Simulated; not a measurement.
V2BrIS2:
```
CELL_PARAMETERS angstrom
      3.68907     0.00000     0.00000
      0.00000     4.76579     0.00000
      0.00000     0.00000    38.00000
ATOMIC_POSITIONS crystal
  V  0.50000 0.50000 0.47170
  S  0.50000 0.00000 0.47959
  Br 0.00000 0.50000 0.42491
  V  0.00000 0.00000 0.52139
  S  0.00000 0.50000 0.51443
  I  0.50000 0.00000 0.57509
```
The run is spin-polarised; directions of the spins, atom by atom: ↑ 0 0 ↑ 0 0.
The layer is periodic in x and y and isolated along z.

Relaxed with PBE.

### Question
Tabulate the total density of states from PBE in a plane-wave PAW code.

### Answer
States/eV per cell of 6 atoms, means over 0.25 eV bins, energy of the bin centre from the Fermi level.

```
E (eV)  total
------  -----
-7.85    0.00
-7.60    0.00
-7.35    0.00
-7.10    0.00
-6.85    0.00
-6.60    0.00
-6.35    0.00
-6.10    0.31
-5.85    1.44
-5.60    2.60
-5.35    3.08
-5.10    2.25
-4.85    3.22
-4.60    4.63
-4.35    6.12
-4.10    5.74
-3.85    6.14
-3.60    6.53
-3.35    6.68
-3.10    6.72
-2.85    7.81
-2.60    7.18
-2.35    5.57
-2.10    6.16
-1.85    5.17
-1.60    5.92
-1.35    2.17
-1.10    0.45
-0.85    0.85
-0.60    4.49
-0.35    4.01
-0.10    7.63
0.15     6.40
0.40     0.73
0.65     1.22
0.90     2.70
1.15     3.58
1.40     3.58
1.65     7.63
1.90    11.18
2.15     7.77
2.40     2.73
2.65     4.15
2.90     6.12
3.15     2.44
3.40     1.37
3.65     1.53
3.90     0.00
4.15     0.00
4.40     0.31
4.65     0.82
```

Space group Pmm2 (Janus FeOCl-type). The layer was typed in or built on a layer type; whether it exists free-standing was not checked. The cell was relaxed with PBE under the symmetry of its start; its stability against distortions is not shown here. Magnetic state: ferromagnetic, chosen from 3 collinear starts compared on coarse meshes (ties went to the first, and starts can fall back to one state), not a proven ground state. No Hubbard U is applied. The compound may be a true metal, but semilocal functionals without U, or a wrong spin order, can also close a gap. Spin–orbit coupling is left out wherever it is not named.

Potentials: the later of the program's two PAW sets.
